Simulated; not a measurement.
Task: BaTiO$_{3}$ in space group Amm2 (No. 38; Ba on 2a, Ti on 2b, O on 4e, O on 2a) is relaxed with plane-wave PAW LDA. What lattice parameters of the conventional cell result?

Result: a = 3.923 Å, b = 5.588 Å, c = 5.598 Å.

Task: Give the free coordinates with the occupied sites.

Result: In one choice of origin and axes:

```tsv
atom	site	symmetry	x	y	z
Ba	2a	mm2	0.0000	0.0000	0.9983
Ti	2b	mm2	0.5000	0.5000	0.9881
O	4e	m..	0.5000	0.2471	0.2618
O	2a	mm2	0.0000	0.0000	0.5101
```

Task: Is it a metal or does it have a gap at this level?

Result: A gap of 2.03 eV, indirect.

This is a known low-temperature phase of the composition, computed here at zero pressure and temperature. Symmetry was held in the LDA relaxation. At this level the phase is dynamically unstable (imaginary phonons). The run is not spin-polarised. Spin–orbit coupling is left out wherever it is not named.

Potentials: the later of the program's two PAW sets.
